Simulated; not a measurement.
VSi2, in the lowest among the structures calculated here: P6₂22 (No. 180), hP9, AFLOW prototype AB2_hP9_180_d_j (C40, as in CrSi2); a = 4.5232 Å, b = 4.5232 Å, c = 6.3200 Å, α = 90.00°, β = 90.00°, γ = 120.00°; V 3c (0.500, 0.000, 0.000); Si 6i (0.163, 0.326, 0.000). Computed with PBEsol (plane waves to 420 eV, PAW, scalar-relativistic). Element references, the lowest calculated here: Si (Fd-3m), V (Im-3m).

### Question
What formation energy of this P6₂22 form of VSi2 from the elements does PBEsol give?

### Answer
-0.59 eV/atom.

### Question
Over what range of chemical potentials is VSi2 stable among the phases calculated here? Give the corners of its window as Δμ = μ − μ(element).

### Answer
| in equilibrium with | Δμ(Si) (eV) | Δμ(V) (eV) |
|---|---|---|
| Si | 0.00 | -1.78 |
| V3Si | -0.66 | -0.47 |

The compounds calculated are VSi2, VSi (P2₁3) and V3Si. The known silicides V5Si3 and V6Si5 are not among them, and they can narrow the window on its V-rich side.

At every corner Σ nΔμ equals the formation energy, about -1.8 eV per formula unit; the corners carry the error of several atoms' energies, a few 0.01 eV.

Static energies, no anion corrections, no zero-point energy. Values are rounded to 0.01 eV/atom. The compounds carry no spin polarisation. VSi2 is a metal here, so the odd number of electrons in its primitive cell does not by itself imply a magnetic moment.
